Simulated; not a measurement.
# From formation energies to a reaction energy: Nb3As5

The calculation used DFT PBE, scalar-relativistic, plane waves, PAW. All cells share a 420 eV cutoff and Γ-centred k meshes spaced at most about 0.3 Å⁻¹ (about 0.25 or finer for metals, 2π included). No spin polarisation.

The zero of energy is the elements' standard structures at the same level; no fitted shifts are applied.

All energies are static (0 K, no zero-point motion). The reference form of As is held partly by dispersion forces, which this level lacks.

A trial structure of Nb3As5 (reached from: Fe5Co3 type (Im-3m); relaxed: space group Im-3m (No. 229), a = 6.521 Å) has a formation energy of -0.003 eV/atom. At its composition the lowest mixture among the elements and 7 reference phases computed alike (others may be missing) consists of these:

| phase | source | ΔE_f (eV/atom) |
| --- | --- | --- |
| NbAs2 (C2/m) | COD | -0.538 |
| NbAs (I4_1md) | COD | -0.691 |

Q: Write the balanced decomposition and find its energy per atom, per formula unit and per mole of formula units.

A: Balancing Nb and As gives Nb3As5 → 2 NbAs2 + NbAs. The left side holds 8 atoms, and the products take 6/8 (NbAs2) and 2/8 (NbAs) of them. The mixture therefore lies at 6/8 × (-0.538) + 2/8 × (-0.691) = -0.576 eV/atom. The reaction energy is -0.576 − (-0.003) = -0.573 eV/atom. Times 8 atoms that is -4.584 eV per Nb3As5, and times 96.485 it is -442 kJ per mole of Nb3As5. Decomposition is downhill, so the trial structure is unstable against this mixture.
